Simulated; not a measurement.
The relaxed structure here is a generated cell of Pt: the first start was made by placing the elements on the sites of a structure type, and the end was not matched to a known phase here, so it may be hypothetical. Known forms of Pt include space group No. 225.

A relaxed structure of Pt. Calculation: r2SCAN (plane waves to 500 eV, PAW, scalar-relativistic).

```cif
data_Pt
_chemical_formula_sum 'Pt1'
_space_group_name_H-M_alt 'P 1'
_space_group_IT_number 1
_cell_length_a 2.60354
_cell_length_b 2.60354
_cell_length_c 2.60354
_cell_angle_alpha 90.000
_cell_angle_beta 90.000
_cell_angle_gamma 90.000
loop_
_space_group_symop_operation_xyz
  'x, y, z'
loop_
_atom_site_label
_atom_site_type_symbol
_atom_site_fract_x
_atom_site_fract_y
_atom_site_fract_z
_atom_site_occupancy
Pt1 Pt 0.00000 0.00000 0.00000 1
```

Task: Find the space group and the Wyckoff positions (tolerance 0.01 Å).

Result: Space group Pm-3m (No. 221); a = 2.6035 Å, b = 2.6035 Å, c = 2.6035 Å, α = 90.00°, β = 90.00°, γ = 90.00°

```csv
atom,site,symmetry,x,y,z
Pt,1a,m-3m,0.0000,0.0000,0.0000
```

This is the simple cubic type.

Task: Give the shortest distances between elements (the closest pairs, up to four, under 3.6 Å).

Result: Pt–Pt 2.60 Å.

Volume per atom: 17.65 Å³
Band gap: no gap (metallic)
Density of states at the Fermi level: about 1.2 states/eV/atom (0.05 eV Fermi–Dirac broadening, 18×18×18 k-mesh)

No spin polarisation in the result.

The run could not lower the symmetry of its start; a shaken copy of this end point relaxes with r2SCAN to P6/mmm (No. 191), 0.33 eV/atom lower.
